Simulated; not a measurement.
An input:

Input:
```yaml
crystal:
  lattice:
    - [-1.5791660133, 1.5791660133, 5.5727295993]
    - [1.5791660133, -1.5791660133, 5.5727295993]
    - [1.5791660133, 1.5791660133, -5.5727295993]
  atoms:
    - { symbol: Hf, position: [0.3439565303, 0.3439565303, 0.0] }
    - { symbol: Hf, position: [0.6560434697, 0.6560434697, 0.0] }
    - { symbol: Cu, position: [0.0, 0.0, 0.0] }
kpoints:
  mp_grid: { grid: [18, 18, 18] }
hamiltonian:
  xc: r2scan
  pseudopotentials: { kind: paw }
scf:
  occupations: { method: gaussian, width: 0.1 }
relax:
  f_tol: 0.01
  max_steps: 60
  cell: { stress_tol: 0.015 }
output: { eigenvalues: true }
```

Question: How many symmetry operations and irreducible k-points will the run report?

Answer: 16 operations, 480 of 5832 k-points.

Question: With a cutoff of 500 eV, how many plane waves at Γ?

Answer: 1397.

It took roughly 6 core-minutes on shared server cores.

Space group I4/mmm (MoSi2 or CaC2 type). The first step of the workflow began from a Materials Project structure, measured or hypothetical; the Crystallography Open Database files this formula in space group No. 139, but the cells were not matched. Its standing as an ambient phase is unchecked. The r²SCAN relaxation kept the symmetry of its start; whether a distortion lowers the energy is not shown. The run is not spin-polarised. Scalar-relativistic: spin–orbit coupling is off unless named, which matters more the heavier the elements.

Potentials: the later of the program's two PAW sets.

The program is a plane-wave DFT code.
